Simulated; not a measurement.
A starting guess for TaC:

```yaml
crystal:
  lattice:
    - [2.90745, 0.00000, 0.00000]
    - [0.00000, 2.90745, 0.00000]
    - [0.00000, 0.00000, 2.90745]
  atoms:
    - { symbol: Ta, position: [0.00000, 0.00000, 0.00000] }
    - { symbol: C, position: [0.50000, 0.50000, 0.50000] }
```

What pressure does DFT-PBEsol with PAW potentials find here?

-34.0 GPa.

Cell and atoms are relaxed under the start's symmetry. What changes?

The volume shrinks by 13.7 % and the energy changes by -202 meV/atom; space group Pm-3m. Structure at the end of this first relaxation, on a coarse k-mesh:
```yaml
crystal:
  lattice:
    - [2.76848, 0.00000, 0.00000]
    - [0.00000, 2.76848, 0.00000]
    - [0.00000, 0.00000, 2.76848]
  atoms:
    - { symbol: Ta, position: [0.00000, 0.00000, 0.00000] }
    - { symbol: C, position: [0.50000, 0.50000, 0.50000] }
```

A made-up cell: these elements were put on the sites of a structure type; neither database checked (COD, Materials Project) lists it. It is not the phase usual at ambient conditions (space group No. 225). The PBEsol relaxation kept the symmetry of its start. At this level the shear constant C44 comes out slightly negative (-5 GPa), which points to a mechanical instability, but so small a value in a metal is sensitive to k-mesh and smearing. No spin polarisation was allowed. Scalar-relativistic: spin–orbit coupling is off unless named, which matters more the heavier the elements.

Potentials: the earlier of the program's two PAW sets. The files were generated under PBE; for other functionals the program regenerates the frozen cores, and for LDA and PBEsol the local potential too.
